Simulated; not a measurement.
Given:

TiSi2:
```
CELL_PARAMETERS angstrom
      0.00000     4.13233     4.28536
      2.40104     0.00000     4.28536
      2.40104     4.13233     0.00000
ATOMIC_POSITIONS crystal
  Ti 0.50000 0.50000 0.50000
  Ti 0.75000 0.75000 0.75000
  Si 0.83730 0.16270 0.83730
  Si 0.16270 0.83730 0.16270
  Si 0.41270 0.08730 0.41270
  Si 0.08730 0.41270 0.08730
```

This is the PBE-relaxed structure.

**Question.** All from PBE (plane waves, PAW), unless another level is named. Predict the electronic character.

**Answer.** metallic (no gap).

**Question.** What about the density of states at the Fermi level?

**Answer.** 0.39 states/eV per atom (mean over ±0.08 eV).

**Question.** And the formation energy from the elements (no fitted shifts)?

**Answer.** -0.56 eV/atom.

Space group Fddd. The PBE relaxation kept the symmetry of its start. The run is not spin-polarised. The references are the lowest solids computed at this level, not always the standard phases.

Potentials: the earlier of the program's two PAW sets.
